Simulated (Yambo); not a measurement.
Absorption of SiO₂ (space group I-4, No. 82) with and without the electron-hole interaction (Yambo, PBEsol bands; 4×4×4 mesh, 16 valence and 7 conduction bands, static screening with 102 bands and a 3 Ry block, scissor 2.92 eV, Tamm-Dancoff; field along x). Axes are Cartesian, with cell vectors (Å) (-4.37, 4.37, 2.50), (4.37, -4.37, 2.50), (4.37, 4.37, -2.50).

| E (eV) | Im ε, BSE | Im ε, independent quasiparticles |
|---|---|---|
| 6.55 | 0.03 | 0.01 |
| 6.65 | 0.03 | 0.01 |
| 6.75 | 0.04 | 0.01 |
| 6.85 | 0.04 | 0.01 |
| 6.95 | 0.04 | 0.01 |
| 7.05 | 0.05 | 0.01 |
| 7.15 | 0.05 | 0.01 |
| 7.25 | 0.06 | 0.01 |
| 7.35 | 0.06 | 0.01 |
| 7.45 | 0.07 | 0.01 |
| 7.55 | 0.08 | 0.01 |
| 7.65 | 0.09 | 0.01 |
| 7.75 | 0.10 | 0.01 |
| 7.85 | 0.12 | 0.01 |
| 7.95 | 0.15 | 0.02 |
| 8.05 | 0.19 | 0.02 |
| 8.15 | 0.24 | 0.02 |
| 8.25 | 0.27 | 0.02 |
| 8.35 | 0.33 | 0.02 |
| 8.45 | 0.44 | 0.02 |
| 8.55 | 0.60 | 0.02 |
| 8.65 | 0.90 | 0.02 |
| 8.75 | 1.48 | 0.02 |
| 8.85 | 2.29 | 0.03 |
| 8.95 | 3.22 | 0.03 |
| 9.05 | 4.23 | 0.03 |
| 9.15 | 3.99 | 0.03 |
| 9.25 | 2.66 | 0.03 |
| 9.35 | 1.72 | 0.04 |
| 9.45 | 1.25 | 0.04 |
| 9.55 | 1.06 | 0.05 |
| 9.65 | 1.13 | 0.06 |
| 9.75 | 1.50 | 0.06 |
| 9.85 | 1.92 | 0.07 |
| 9.95 | 1.91 | 0.08 |
| 10.05 | 1.79 | 0.09 |
| 10.15 | 1.75 | 0.12 |
| 10.25 | 1.76 | 0.16 |
| 10.35 | 1.71 | 0.21 |
| 10.45 | 1.55 | 0.26 |
| 10.55 | 1.45 | 0.27 |
| 10.65 | 1.36 | 0.28 |
| 10.75 | 1.23 | 0.32 |
| 10.85 | 1.08 | 0.42 |
| 10.95 | 0.98 | 0.58 |
| 11.05 | 0.95 | 0.77 |
| 11.15 | 0.86 | 0.92 |
| 11.25 | 0.81 | 1.00 |
| 11.35 | 0.78 | 0.99 |
| 11.45 | 0.80 | 0.93 |
| 11.55 | 0.81 | 0.89 |
| 11.65 | 0.88 | 0.94 |
| 11.75 | 0.90 | 1.07 |
| 11.85 | 0.87 | 1.19 |
| 11.95 | 0.83 | 1.25 |
| 12.05 | 0.83 | 1.42 |
| 12.15 | 0.84 | 1.67 |
| 12.25 | 0.80 | 1.92 |
| 12.35 | 0.78 | 2.13 |
| 12.45 | 0.76 | 2.45 |
| 12.55 | 0.75 | 2.73 |
| 12.65 | 0.68 | 2.82 |
| 12.75 | 0.65 | 2.70 |
| 12.85 | 0.59 | 2.53 |
| 12.95 | 0.53 | 2.52 |

The scissor comes from a G0W0 run whose convergence isn't established. Broadening 0.15 eV. The band window holds all transitions up to 13.0 eV. Fine structure above the onset can come from the mesh.

Geometry of the Materials Project entry, not relaxed at this level; primitive cell a = b = c = 6.6637 Å, α = β = 98.10°, γ = 135.90°.

This is not the ordinary phase of the substance; no match was found in the copy of COD used, and its stability was not checked.
